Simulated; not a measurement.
Level of theory: DFT, PBE, scalar-relativistic, collinear spin; plane waves to 420 eV with PAW datasets, Γ-centred 10×10×5 mesh, 0.05 eV Gaussian smearing; PAW files: the program's generated set soft_2.

The calculation on XPb3, where X is one element, gave:

* Space group: I4/mmm (No. 139)
* Conventional cell: a = 4.618 Å, b = 4.618 Å, c = 10.744 Å, α = 90.00°, β = 90.00°, γ = 90.00°
* Volume: 28.64 Å³/atom
* Band gap: zero (metallic)
* Density of states at the Fermi level: 1.1 states/(eV·atom)
* Magnetic state: antiferromagnetic
* Site spin moments: X 0.66, -0.66 μB
* Spin moment of the cell: 0.00 μB
* Bader charges: X 1.21; Pb -0.54, -0.34 e
* f electrons (orthogonalised atomic orbitals): X 1.75
* Formation energy from the elements (0 K, uncorrected): 0.06 eV/atom (unstable against the elements)

Sites: X on 2a, Pb on 2b, Pb on 4d.

Task: Which element is X?
A. At
B. Bi
C. Pa
D. Th

Result: C. X is Pa, so the compound is PaPb3.

The start was a prototype's sites filled with these elements, not a measured cell.

No spin–orbit coupling, a notable omission for heavy elements. The run wasn't fully tested for a lower electronic state. Site moments are of spin, integrated over atomic spheres.

Run time: the run behind this (8 atoms in its input, 3 SCF iterations) took 4.7 min (wall time) on 2 threads (processor not recorded). The program was a development build.
